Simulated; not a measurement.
SiOs in space group P2_13 (No. 198; Si on 4a, Os on 4a) at seven volumes, r²SCAN in a plane-wave PAW code, shape and atoms relaxed at each. One row is withheld.

```json
[
 {"V (Å³/atom)": "12.251", "P (GPa)": "27.15"},
 {"V (Å³/atom)": "12.655", "P (GPa)": "?"},
 {"V (Å³/atom)": "13.059", "P (GPa)": "7.41"},
 {"V (Å³/atom)": "13.463", "P (GPa)": "0.00"},
 {"V (Å³/atom)": "13.867", "P (GPa)": "-6.09"},
 {"V (Å³/atom)": "14.270", "P (GPa)": "-11.28"},
 {"V (Å³/atom)": "14.674", "P (GPa)": "-15.59"}
]
```

**Question.** Fit the shown pressures and predict the withheld one.

**Answer.** Third-order Birch–Murnaghan: P = (3/2)B₀(x^(7/2) − x^(5/2))[1 + (3/4)(B′ − 4)(x − 1)] with x = (V₀/V)^(2/3). Least squares on the six rows gives V₀ = 13.464 Å³/atom, B₀ = 225.4 GPa, B′ = 5.13. At V = 12.655, x = 1.0422 and P = 16.38 GPa. The run itself gave 16.21 GPa.

The workflow started from a Materials Project entry (that database holds measured and hypothetical structures alike); the Crystallography Open Database files this formula in space group No. 198, but the cells were not matched. Its standing as an ambient phase is unchecked. Symmetry was held in the r²SCAN relaxation; whether a distortion lowers the energy is not shown. No spin polarisation was allowed. Scalar-relativistic: spin–orbit coupling is off unless named, which matters more the heavier the elements.

Potentials: the later of the program's two PAW sets.
